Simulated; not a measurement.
# Sc₂Si: rattling a relaxed structure

It was reached by relaxing an invented guess, and it needn't be the stable form of this composition.

Level of theory: DFT PBE, scalar-relativistic, plane waves, PAW. Plane waves to 420 eV, a k mesh through Γ of 10×10×14 on the computed 3-atom cell and Gaussian smearing (0.10 eV); no spin polarisation.

The cell below (3 atoms, space group P4/mmm (No. 123)) is relaxed within its symmetry.

```
Sc Si
1.0
     4.52869    0.00000    0.00000
     0.00000    4.52869    0.00000
     0.00000    0.00000    3.24154
Sc Si
2 1
Cartesian
  0.0000 2.2643 1.6208
  2.2643 0.0000 1.6208
  0.0000 0.0000 0.0000
```

For the test a repeat of it with 6 atoms (edges 4.53, 4.53, 6.48 Å) was strained at random (σ = 1.5 % a component), the atoms were moved at random (σ = 0.05 Å), and all was relaxed again on a coarse 6×6×4 mesh (in the run’s order of axes) with 0.20 eV smearing, with no symmetry imposed.

The cell is a metal run without spin; a magnetic state may lie lower.

Task: What happens?

Result: It returns, within 1 meV/atom of the unmoved cell on that mesh and with the same symmetry when read at 0.1 Å (P2/m at 0.01 Å, so small strains and shifts remain). No instability shows in this cell; modes of other wave vectors, which need another repeat, aren't tested.

Wall times, where recorded: PBE single point (6 atoms), 3.5 s; PBE cell relaxation (2 runs, 3 to 6 atoms), 21 to 55 s each. They ran on one thread of AMD EPYC 9R45 (Zen 5). Launch command: `dft run input.yaml --threads 1 --pin off --max-ram 2048MiB --backend cpu --events-out ev --progress --plain --runs-dir out`. This isn't a like-for-like benchmark. The hosts were shared with other jobs. The program was a development build.
